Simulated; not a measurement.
With the unnamed program at the PBEsol level (PAW), BP in the CsCl type structure (Pm-3m) relaxes to a = 2.691 Å. B has 8 nearest neighbours from 2.33 Å (cubic). Against the elements it lies at 1.30 eV/atom, with no fitted shifts.

Electronic character: metallic (no gap).

The bulk modulus is 146 GPa. The relaxed-ion elastic constants in GPa are C11 = 134, C12 = 152, C44 = -52.6.

The start of the workflow was typed in or built on a structure type; neither database checked (COD, Materials Project) lists it. It is not the phase usual at ambient conditions (space group No. 216). The PBEsol relaxation kept the symmetry of its start. At this level the phase is dynamically unstable (imaginary phonons). The volume moved by 16 % from the start of the relaxation. Its formation energy is positive at this level, so the cell may be metastable or incomplete. As this level gives no gap, shear constants depend on the k-mesh and smearing (Fermi–Dirac, 0.1 eV here). The references are the lowest solids computed at this level, not always the standard phases.

Potentials: the earlier of the program's two PAW sets. The files were generated under PBE; for other functionals the program regenerates the frozen cores, and for LDA and PBEsol the local potential too.
